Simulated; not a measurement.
TaAgO₃:
Space group R-3c, hexagonal axes (No. 167); a = 5.4769 Å, b = 5.4769 Å, c = 13.8037 Å, α = 90.00°, β = 90.00°, γ = 120.00°

```tsv
atom	site	symmetry	x	y	z
Ta	6b	-3.	0.0000	0.0000	0.0000
Ag	6a	32	0.0000	0.0000	0.2500
O	18e	.2	0.4321	0.4321	0.2500
```
(The calculation used a cell of 10 atoms; values per cell refer to that cell.)

Relaxed at zero pressure with DFT-PBEsol with PAW potentials.

The volume is raised by 3 % and shape and atoms relax at that volume. What pressure results, and how do the axes share the change?

-5.5 GPa; a 1.0 %, b 1.0 %, c 0.9 %; the energy rises by 6 meV/atom.

The gap sampled on the k-mesh is 1.77 eV before. And after?

1.81 eV.

Give the new structure.


Space group R-3c, hexagonal axes (No. 167); a = b = 5.533 Å, c = 13.932 Å, α = β = 90.00°, γ = 120.00°

```csv
atom,site,symmetry,x,y,z
Ta,6b,-3.,0.0000,0.0000,0.0000
Ag,6a,32,0.0000,0.0000,0.2500
O,18e,.2,0.5620,0.5620,0.2500
```

The origin of this table is shifted by c/2 from that of the first, so the oxygen coordinates can't be compared directly; the oxygen atoms move only slightly. The phase is kept; no other phase was compared at this pressure.

The first step of the workflow began from a Materials Project structure, measured or hypothetical; the Crystallography Open Database copy checked does not list it. COD files the formula under space group No. 161, so this cell is another polymorph or a model. Whether it is the stable phase at ambient conditions was not checked. Symmetry was held in the PBEsol relaxation; phonons on a q-mesh show no instability. The run is not spin-polarised. Scalar-relativistic: spin–orbit coupling is off unless named, which matters more the heavier the elements.

Potentials: the later of the program's two PAW sets.
